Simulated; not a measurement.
Bi₂Se₃ (Bi2Te3 type, space group R-3m)

```xyz
5
Lattice="2.0722 1.1964 9.4827 -2.0722 1.1964 9.4827 0.0000 -2.3927 9.4827" Properties=species:S:1:pos:R:3 pbc="T T T"
Bi     0.0000     0.0000    11.4041
Bi     0.0000     0.0000    17.0439
Se     0.0000     0.0000     0.0000
Se     0.0000     0.0000     5.9889
Se     0.0000     0.0000    22.4591
```

Scan: atom 4 (Se, nearest neighbour Bi at 2.863 Å; its periodic images, 4.14 Å or more away, move with it) is displaced towards the nearest neighbour, direction (0.724, -0.418, 0.549) in Cartesian axes, by s. The other atoms stay.

All values below come from PBE-D3(BJ) (plane waves to 420 eV, PAW, scalar-relativistic). k mesh 8×8×8 (Γ-centred), Fermi-Dirac smearing 0.05 eV. The energy includes the smearing's −TS. F⊥ is the part of the force across the line. Bi2Se3 was relaxed with its symmetry unable to fall. Spin-orbit coupling is left out, though Bi is heavy. The zero of ΔE is the undisplaced structure.

Task: Give the computed ΔE (meV/cell) and |F⊥| (eV/Å) at s (Å) = -0.456, -0.342, -0.114, 0.228, 0.456, 0.570.

Result: 
| s (Å) | ΔE (meV/cell) | |F⊥| (eV/Å) |
|---|---|---|
| -0.456 | 341 | 0.578 |
| -0.342 | 209 | 0.420 |
| -0.114 | 28 | 0.127 |
| 0.228 | 152 | 0.235 |
| 0.456 | 771 | 0.462 |
| 0.570 | 1381 | 0.585 |

(A displaced cell: forces are minus the slopes of the energy, force constants its curvatures, and phonons follow from these.)
